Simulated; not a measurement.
A run. Input:

Input:
```yaml
crystal:
  lattice:
    - [1.6445000968, 0.9494525736, 3.760333]
    - [-1.6445000968, 0.9494525736, 3.760333]
    - [0.0, -1.8989051471, 3.760333]
  atoms:
    - { symbol: O, position: [0.0543, 0.0543, 0.0543], spin: 1.0 }
    - { symbol: O, position: [0.9457, 0.9457, 0.9457], spin: 1.0 }
kpoints:
  mp_grid: { grid: [9, 9, 9] }
basis: { xc_grid: 2 }
hamiltonian:
  xc: lda
  pseudopotentials: { kind: paw }
magnetization: { spin_polarized: true }
scf:
  occupations: { method: gaussian, width: 0.05 }
relax:
  f_tol: 0.02
  max_steps: 150
  cell: {}
output: { eigenvalues: true, populations: true }
```

Output (shortened):

```
Pseudopotential: O, paw, valence charge 6
Functional definition: SPW92
Crystal: 2 atoms, lattice volume = 35.228 Å³
Basis set: ecut = 420 eV, 685 PW (Γ), exchange–correlation on 60×60×60 points (8 copies of the dense FFT grid, shifted against one another)
Bands: 11, of which v1, the nominal top of the filled ones, is band 6 counted from 1 (5 counted from 0)
Symmetry: 12 space group operations
Space group: R-3m (ITA 166), of the structure as read, at distance tolerance 3.3e-5 Å
k-points: 85 of 729
Starting moments: Σ|m| = 2 μB on 2 of 2 sites
Mixer restart at iter 5: flushing history
spin-set hold released at iteration 5 (site moments contracting)
SCF 1 converged in 10 iterations: F = -1104.791414 eV  dr2 = 3.16e-11
relax step   1: F+E_penalty+E_count = -1104.79141408 eV  Δ(F+E_penalty+E_count) = +0.000e0 eV  max|allowed force component| = 1.603e0 eV/Å  Δτ_max = 0.0000 Å  P = -3.579 GPa  Ω = 35.228 Å³  (10 SCF iters, dr2 threshold 1.00e-7 eV, accepted)
Crystal: 2 atoms, lattice volume = 33.955 Å³
Basis set: ecut = 420 eV, 661 PW (Γ), exchange–correlation on 60×60×60 points (8 copies of the dense FFT grid, shifted against one another)
Starting moments: Σ|m| = 2 μB on 2 of 2 sites; this step starts from the density that it was given
SCF 2 converged in 5 iterations: F = -1104.820370 eV  dr2 = 1.13e-8
relax step   2: F+E_penalty+E_count = -1104.82037047 eV  Δ(F+E_penalty+E_count) = -2.896e-2 eV  max|allowed force component| = 5.039e-1 eV/Å  Δτ_max = 0.0012 Å  P = -1.162 GPa  Ω = 33.955 Å³  energy of the carried Pulay correction = +8.370e-3 eV  (5 SCF …
Crystal: 2 atoms, lattice volume = 33.313 Å³
SCF 3 converged in 5 iterations: F = -1104.826978 eV  dr2 = 3.66e-9
relax step   3: F+E_penalty+E_count = -1104.82697794 eV  Δ(F+E_penalty+E_count) = -6.607e-3 eV  max|allowed force component| = 4.699e-2 eV/Å  Δτ_max = 0.0017 Å  P = +0.070 GPa  Ω = 33.313 Å³  energy of the carried Pulay correction = +1.272e-2 eV  (5 SCF …
Crystal: 2 atoms, lattice volume = 33.146 Å³
SCF 4 converged in 5 iterations: F = -1104.828177 eV  dr2 = 5.91e-10
relax step   4: F+E_penalty+E_count = -1104.82817691 eV  Δ(F+E_penalty+E_count) = -1.199e-3 eV  max|allowed force component| = 1.348e-2 eV/Å  Δτ_max = 0.0024 Å  P = +0.049 GPa  Ω = 33.146 Å³  energy of the carried Pulay correction = +1.386e-2 eV  (5 SCF …
Crystal: 2 atoms, lattice volume = 33.136 Å³
SCF 5 converged in 5 iterations: F = -1104.828282 eV  dr2 = 1.90e-10
relax step   5: F+E_penalty+E_count = -1104.82828228 eV  Δ(F+E_penalty+E_count) = -1.054e-4 eV  max|allowed force component| = 5.132e-3 eV/Å  Δτ_max = 0.0016 Å  P = +0.009 GPa  Ω = 33.136 Å³  energy of the carried Pulay correction = +1.393e-2 eV  (5 SCF …
Crystal: 2 atoms, lattice volume = 33.159 Å³
SCF 6 converged in 4 iterations: F = -1104.828139 eV  dr2 = 1.78e-9
relax step   6: F+E_penalty+E_count = -1104.82813884 eV  Δ(F+E_penalty+E_count) = +1.434e-4 eV  max|allowed force component| = 1.918e-4 eV/Å  Δτ_max = 0.0011 Å  P = +0.005 GPa  Ω = 33.159 Å³  energy of the carried Pulay correction = +1.377e-2 eV  (4 SCF …
Crystal: 2 atoms, lattice volume = 33.159 Å³
SCF 7 converged in 6 iterations: F = -1104.818042 eV  dr2 = 1.29e-13
relax step   7: F+E_penalty+E_count = -1104.81804158 eV  Δ(F+E_penalty+E_count) = +1.010e-2 eV  max|allowed force component| = 3.206e-3 eV/Å  Δτ_max = 0.0000 Å  P = -0.450 GPa  Ω = 33.159 Å³  stress off target by 6.48e-1 GPa  SCF on the basis re-selected at …
Crystal: 2 atoms, lattice volume = 31.391 Å³
Basis set: ecut = 420 eV, 641 PW (Γ), exchange–correlation on 60×60×60 points (8 copies of the dense FFT grid, shifted against one another)
SCF 8 converged in 6 iterations: F = -1104.830202 eV  dr2 = 2.48e-9
relax step   8: F+E_penalty+E_count = -1104.83020217 eV  Δ(F+E_penalty+E_count) = -1.216e-2 eV  max|allowed force component| = 2.363e-1 eV/Å  Δτ_max = 0.0256 Å  P = +0.471 GPa  Ω = 31.391 Å³  energy of the carried Pulay correction = +9.516e-3 eV  (6 SCF …
Crystal: 2 atoms, lattice volume = 31.476 Å³
Basis set: ecut = 420 eV, 623 PW (Γ), exchange–correlation on 60×60×60 points (8 copies of the dense FFT grid, shifted against one another)
SCF 9 converged in 5 iterations: F = -1104.830963 eV  dr2 = 7.20e-9
relax step   9: F+E_penalty+E_count = -1104.83096329 eV  Δ(F+E_penalty+E_count) = -7.611e-4 eV  max|allowed force component| = 6.003e-3 eV/Å  Δτ_max = 0.0060 Å  P = -0.001 GPa  Ω = 31.476 Å³  energy of the carried Pulay correction = +9.818e-3 eV  (5 SCF …
Crystal: 2 atoms, lattice volume = 31.424 Å³
Basis set: ecut = 420 eV, 617 PW (Γ), exchange–correlation on 60×60×60 points (8 copies of the dense FFT grid, shifted against one another)
SCF 10 converged in 6 iterations: F = -1104.831040 eV  dr2 = 1.08e-11
relax step  10: F+E_penalty+E_count = -1104.83104040 eV  Δ(F+E_penalty+E_count) = -7.711e-5 eV  max|allowed force component| = 3.271e-3 eV/Å  Δτ_max = 0.0028 Å  P = -0.012 GPa  Ω = 31.424 Å³  energy of the carried Pulay correction = +9.852e-3 eV  (6 SCF iters, accepted)
Crystal: 2 atoms, lattice volume = 31.424 Å³
Basis set: ecut = 420 eV, 617 PW (Γ), exchange–correlation on 54×54×54 points (8 copies of the dense FFT grid, shifted against one another)
SCF 11 converged in 6 iterations: F = -1104.822451 eV  dr2 = 9.81e-14
relax step  11: F+E_penalty+E_count = -1104.82245145 eV  Δ(F+E_penalty+E_count) = +8.589e-3 eV  max|allowed force component| = 4.096e-4 eV/Å  Δτ_max = 0.0000 Å  P = -0.209 GPa  Ω = 31.424 Å³  stress off target by 2.64e-1 GPa  SCF on the basis re-selected at …
Crystal: 2 atoms, lattice volume = 30.678 Å³
Basis set: ecut = 420 eV, 605 PW (Γ), exchange–correlation on 54×54×54 points (8 copies of the dense FFT grid, shifted against one another)
SCF 12 converged in 6 iterations: F = -1104.827709 eV  dr2 = 2.23e-10
relax step  12: F+E_penalty+E_count = -1104.82770882 eV  Δ(F+E_penalty+E_count) = -5.257e-3 eV  max|allowed force component| = 1.668e-2 eV/Å  Δτ_max = 0.0081 Å  P = +0.075 GPa  Ω = 30.678 Å³  energy of the carried Pulay correction = +4.851e-3 eV  (6 SCF …
Crystal: 2 atoms, lattice volume = 30.771 Å³
SCF 13 converged in 4 iterations: F = -1104.827225 eV  dr2 = 6.85e-9
relax step  13: F+E_penalty+E_count = -1104.82722519 eV  Δ(F+E_penalty+E_count) = +4.836e-4 eV  max|allowed force component| = 1.609e-4 eV/Å  Δτ_max = 0.0015 Å  P = +0.008 GPa  Ω = 30.771 Å³  energy of the carried Pulay correction = +4.341e-3 eV  (4 SCF …
Crystal: 2 atoms, lattice volume = 30.771 Å³
SCF 14 converged in 5 iterations: F = -1104.822872 eV  dr2 = 3.97e-12
relax step  14: F+E_penalty+E_count = -1104.82287219 eV  Δ(F+E_penalty+E_count) = +4.353e-3 eV  max|allowed force component| = 1.101e-3 eV/Å  Δτ_max = 0.0000 Å  P = -0.077 GPa  Ω = 30.771 Å³  stress off target by 8.74e-2 GPa  SCF on the basis re-selected at …
Crystal: 2 atoms, lattice volume = 30.555 Å³
SCF 15 converged in 4 iterations: F = -1104.824641 eV  dr2 = 4.22e-9
relax step  15: F+E_penalty+E_count = -1104.82464064 eV  Δ(F+E_penalty+E_count) = -1.768e-3 eV  max|allowed force component| = 1.659e-3 eV/Å  Δτ_max = 0.0007 Å  P = -0.014 GPa  Ω = 30.555 Å³  energy of the carried Pulay correction = +1.708e-3 eV  (4 SCF …
Crystal: 2 atoms, lattice volume = 30.555 Å³
SCF 16 converged in 5 iterations: F = -1104.823092 eV  dr2 = 8.98e-13
relax step  16: F+E_penalty+E_count = -1104.82309180 eV  Δ(F+E_penalty+E_count) = +1.549e-3 eV  max|allowed force component| = 1.221e-3 eV/Å  Δτ_max = 0.0000 Å  P = -0.034 GPa  Ω = 30.555 Å³  stress off target by 3.61e-2 GPa  SCF on the basis re-selected at …
the relaxation's final electronic state is not compared with the one that a single-point calculation of its input finds at the relaxed geometry …
SCF converged after 5 iterations
Stability not checked: this state was not tested for a lower state beside it, because too few of the mixer's solves of this state at the end of the SCF gave a …
Magnetization: 2.0000 μB (7.0000 up, 5.0000 down)
Absolute magnetization: 2.0283 μB (∫|ρ↑−ρ↓|, with the PAW one-centre terms)
Spin contamination: 0.0035 ħ² per cell (⟨S²⟩ above its minimum at these occupations)
Per-site moments (μB) at R_I (Å): [(0.5469849689973267, 0.4957770265395171), (0.5469849689973268, 0.4957770265395171)]
Free energy (F): -1104.823092 eV
Harris-Foulkes:  -1104.823092 eV  (|F-HF|=0.00e0)
Internal energy: -1104.823092 eV  (E = F + TS)
E sigma→0 (E₀):  -1104.823092 eV
Fermi energy:    0.202557 eV
--- Per-component energies (eV) ---
  E_band       = -121.576439
  E_kinetic    = 339.938991
  E_local      = -957.281352  (includes V_loc(G=0)·N_el)
  E_nonlocal   = 101.958563
  E_hartree    = 322.892305
  E_xc         = -139.674827
  E_vxc        = -179.494398  (∫ρ·V_xc dr)
  E_paw        = -293.173152  (= ΣΔE_a)
  E_vpaw       = -72.487698  (= ΣTr[D̂ρ^β])
  E_aug_tail   = 0.004830  (compensation charges beyond the density's cutoff)
  E_ewald      = -479.682293
  E_core_change = 0.193843  (= ΣΔE_core)
  E_smearing   =  0.000000  (= −TS)
  E_closure    =  0.000000  (closes the sum)
  Σ components = -1104.823092   (vs F -1104.823092, Δ=0.00e0)
--- Forces (eV/Å), atoms counted from 1 ---
  atom   1  O      0.00000000     0.00000000    -0.00122082
  atom   2  O      0.00000000     0.00000000     0.00122082
  max |Σ_I F_I| component: 4.63e-18 eV/Å
--- Stress (GPa, compression-positive) ---
       -0.036079       0.000000       0.000000
        0.000000      -0.036079       0.000000
        0.000000       0.000000      -0.030848
  P = ⅓ Tr σ = -0.0343 GPa (-0.343 kbar)
--- Band table (eV; the first three rows and the last of 170) ---
  k-point 0 ↑: bands = ["-27.0554", "-13.8804", "-8.6135", "-7.0433", "-7.0433", "-0.3608", "-0.3608", "6.4717", "10.6165", "14.1799", "16.6290"]
  k-point 1 ↑: bands = ["-27.0380", "-13.8857", "-8.5699", "-7.1462", "-7.0651", "-0.4344", "-0.3972", "6.7491", "10.5991", "14.1211", "16.6345"]
  k-point 2 ↑: bands = ["-26.9933", "-13.8981", "-8.4640", "-7.3956", "-7.1221", "-0.6073", "-0.4885", "7.4781", "10.5379", "14.1975", "14.7751"]
  k-point 84 ↓: bands = ["-25.7250", "-13.0145", "-5.9167", "-5.4892", "-5.3611", "1.8643", "2.0172", "7.9110", "8.2560", "13.1907", "16.4592"]
--- Relaxed structure (12 steps of the walk, 12 accepted, 4 SCFs on fresh bases) ---
  F+E_penalty+E_count = -1104.82309180 eV   max|allowed force component| = 1.221e-3 eV/Å   (the final SCF, on the basis selected at the relaxed cell)
  cell:  # Å, volume = 30.5546 Å³
    - [1.590327381805343, 0.9181759420004051, 3.487491950698424]
    - [-1.590327381805343, 0.9181759420004051, 3.487491950698424]
    - [0.0, -1.8363518839544377, 3.4874919507106323]
  atoms:
    - { symbol: O, position: [0.05743782435874208, 0.05743782435874208, 0.05743782435874208] }
    - { symbol: O, position: [0.942562175641258, 0.942562175641258, 0.9425621756412581] }
--- Löwdin populations: 2 sites ---
  site symbol       q [e]    m [muB]
     0      O      5.9470     0.9961
     1      O      5.9470     0.9961
  spilling = 0.008828 (of n_electrons = 12.000000)
```

Cost: roughly 50 core-seconds on shared cores.

Space group R-3m (the rhombohedral cell of β-O2, not the monoclinic one of α-O2), held in the LDA relaxation. The run shown is ferromagnetic, which is not the ground state: at the relaxed geometry, an antiferromagnetic order in a doubled cell is lower in energy. The substance is a gas or liquid at ambient conditions; this is a model of one of its low-temperature solids. No Hubbard U is applied. A crystal of weakly bound units computed without a dispersion correction: the cell and the soft elastic constants depend strongly on that.

Potentials: the later of the program's two PAW sets.

The program is a plane-wave DFT code.
